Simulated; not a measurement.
# Si₂GeN: competing structures

Computed with DFT PBE, scalar-relativistic, plane waves, PAW. Settings: cutoff 420 eV, Γ-centred meshes spaced at most about 0.3 Å⁻¹, and about 0.25 Å⁻¹ or finer for metals (2π included), Gaussian smearing. No spin polarisation.

Formation energies are uncorrected and refer to the elements' standard structures at the same level (N₂ as a molecule).

These are static total energies at zero pressure. Larger cells and other orderings weren't all tried, so the list isn't exhaustive. For metals, differences of a few meV/atom aren't resolved. No dispersion correction is applied, so the spacing and binding between layers, chains or molecules are poorly described (P4/mmm at 13.3 Å³/atom, I4/mmm), and this can change margins and order among such cells. In P-4m2, Pmmm at 16.0 Å³/atom, P-6m2, Pmmm at 13.5 Å³/atom, P4/mmm at 13.3 Å³/atom and others an odd number of electrons in the primitive cell allows no gap without spin; a larger cell or a magnetic state could open one.

Invented guesses were relaxed alike, and ends that match in structure were merged. ΔE counts from the first row. Coordination counts Ge or Si atoms around N (for each partner element, those within 1.25 times its shortest distance or 1.15 times the sum of covalent radii, where it is the nearest in units of that sum or under 1.3; the shortest distance is added where it exceeds 1.18 times the sum of covalent radii). The ends were matched against large subsets of the Crystallography Open Database and the Materials Project, so a missing match doesn't prove that a structure is unreported.

| # | reached from | type and space group | atoms | Å³/atom | coordination | ΔE (meV/atom) | gap on mesh (eV) | in databases |
| --- | --- | --- | --- | --- | --- | --- | --- | --- |
| 1 | ZnGeAs2 type (P-4m2) | P-4m2 (No. 115) | 4 | 15.4 | N 4 | 0 | 0.00 | no match |
| 2 | CuAgO2 type (Pmmm) | Pmmm (No. 47) | 4 | 16.0 | N 4 | 4 | 0.00 | no match |
| 3 | TaPbSe2 type (P-6m2) | P-6m2 (No. 187) | 4 | 13.3 | N 6 | 225 | 0.00 | no match |
| 4 | random cell | Pmmm (No. 47) | 4 | 13.5 | N 8 from 2.3 Å | 574 | 0.00 | no match |
| 5 | FeCuPt2 type (P4/mmm) | P4/mmm (No. 123) | 4 | 13.3 | N 8 from 2.3 Å | 591 | 0.00 | no match |
| 6 | VSnRh2 type (I4/mmm) | I4/mmm (No. 139) | 4 | 14.3 | N 4 from 2.4 Å | 810 | 0.00 | no match |
| 7 | CaH2Pd type (P4/mmm) | P4/mmm (No. 123) | 4 | 14.6 | N 8 from 2.7 Å | 1011 | 0.00 | no match |

The first two are tied within the noise. The first: Space group P-4m2 (No. 115), tetragonal, a = 3.629 Å, c = 4.676 Å. Si is surrounded by 2 N at 2.00 Å and 2 Ge at 2.35 Å; Ge is surrounded by 4 Si at 2.35 Å; N has 4 Si at 2.00 Å. Its energy over the elements is +0.24 eV/atom. The separate elements lie lower, so it is unstable against them. An observed structure of this formula, if there is one, may be missing.

Space group P-4m2 (No. 115). a = 3.629 Å, b = 3.629 Å, c = 4.676 Å, α = 90.00°, β = 90.00°, γ = 90.00°
| atom | site | symmetry | x | y | z |
| --- | --- | --- | --- | --- | --- |
| Si | 2g | 2mm. | 0.5000 | 0.0000 | 0.8188 |
| Ge | 1d | -4m2 | 0.0000 | 0.0000 | 0.5000 |
| N | 1b | -4m2 | 0.5000 | 0.5000 | 0.0000 |

The second: Space group Pmmm (No. 47), orthorhombic, a = 2.669 Å, b = 4.155 Å, c = 5.757 Å. Around Si lie 2 N at 1.89 Å and 2 Ge at 2.58 Å; Ge has 4 Si at 2.58 Å and 2 Ge at 2.67 Å; N is surrounded by 4 Si at 1.89 Å. Counting Ge or Si atoms around N, the first and the second both have N 4. Cells relaxed within their symmetry can be saddle points.

Space group Pmmm (No. 47). a = 2.669 Å, b = 4.155 Å, c = 5.757 Å, α = 90.00°, β = 90.00°, γ = 90.00°
| atom | site | symmetry | x | y | z |
| --- | --- | --- | --- | --- | --- |
| Si | 2s | mm2 | 0.5000 | 0.0000 | 0.2334 |
| Ge | 1h | mmm | 0.5000 | 0.5000 | 0.5000 |
| N | 1a | mmm | 0.0000 | 0.0000 | 0.0000 |
